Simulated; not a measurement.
Ga2GeO3 and its competing phases

Method: DFT PBE, scalar-relativistic, plane waves, PAW. All cells share a 420 eV cutoff and Γ-centred k meshes spaced at most about 0.3 Å⁻¹ (about 0.25 or finer for metals, 2π included). No spin polarisation.

Energies over the elements count from the elements' standard structures at the same level (O₂ as a molecule), with no fitted energy shifts.

Temperature and zero-point effects are left out.

The competitors are the elements and 8 reference phases of this chemical system (from databases or known types: Ga2O, Ga2O3, Ga3Ge, Ga4GeO8, GaGe, GaGe3, GaO, GeO2), relaxed at the same level; other known phases may be missing.

The candidate was reached from: YCo3Ni2 type (P6/mmm).

```
CELL_PARAMETERS angstrom
5.57090 0.00000 0.00000
-2.78545 4.82454 0.00000
0.00000 0.00000 2.72014
ATOMIC_POSITIONS crystal
Ga 0.33333 0.66667 0.00000
Ga 0.66667 0.33333 0.00000
Ge 0.00000 0.00000 0.00000
O 0.50000 0.00000 0.50000
O 0.00000 0.50000 0.50000
O 0.50000 0.50000 0.50000
```

Task: Into what would it decompose?

Result: Its formation energy is -0.773 eV/atom. The lowest competing mixture at this composition is this:

```
phase    space group             source  share of atoms  ΔE_f (eV/atom)
   Ge              -            element          0.1667         -0.0032
Ga2O3  C2/m (No. 12)  Materials Project          0.8333          -1.823
```

The lowest database cell of Ge (-0.0032) lies slightly below the reference, hence the non-zero entry.

The mixture lies at -1.520 eV/atom, and the candidate lies 0.75 eV/atom above it. The candidate matches no cell in the subsets of the Crystallography Open Database and the Materials Project at hand. The margin is far too high for a likely synthesis.
